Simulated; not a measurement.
GaAs:
```cif
data_As4Ga4
_chemical_formula_sum 'As4 Ga4'
_space_group_name_H-M_alt 'Fm-3m'
_space_group_IT_number 225
_space_group_name_Hall '-F 4 2 3'
_cell_length_a 5.30414
_cell_length_b 5.30414
_cell_length_c 5.30414
_cell_angle_alpha 90.000
_cell_angle_beta 90.000
_cell_angle_gamma 90.000
loop_
_atom_site_label
_atom_site_type_symbol
_atom_site_symmetry_multiplicity
_atom_site_Wyckoff_symbol
_atom_site_fract_x
_atom_site_fract_y
_atom_site_fract_z
_atom_site_occupancy
As1 As 4 a 0.00000 0.00000 0.00000 1
Ga1 Ga 4 b 0.50000 0.50000 0.50000 1
```
(The calculation used a cell of 2 atoms; values per cell refer to that cell.)

Relaxed with PBEsol.

Problem. Decompose the optical modes at the zone centre into irreducible representations, and say which are infrared and Raman allowed.

Solution. Point group m-3m: Γ_opt = T1u. Infrared: T1u. Raman: none.

Problem. Assign frequencies (DFPT, the unnamed program at the PBEsol level (PAW)).

Solution. T1u 127 cm⁻¹.

The start of the workflow was typed in or built on a structure type; neither database checked (COD, Materials Project) lists it. It is not the phase usual at ambient conditions (space group No. 216). Symmetry was held in the PBEsol relaxation; of distortions, only those at the zone centre were tested. As this level gives no gap, phonon frequencies hold no LO–TO term and depend on the k-mesh and smearing (Fermi–Dirac, 0.1 eV here).

Potentials: the earlier of the program's two PAW sets. The files were generated under PBE; for other functionals the program regenerates the frozen cores, and for LDA and PBEsol the local potential too.
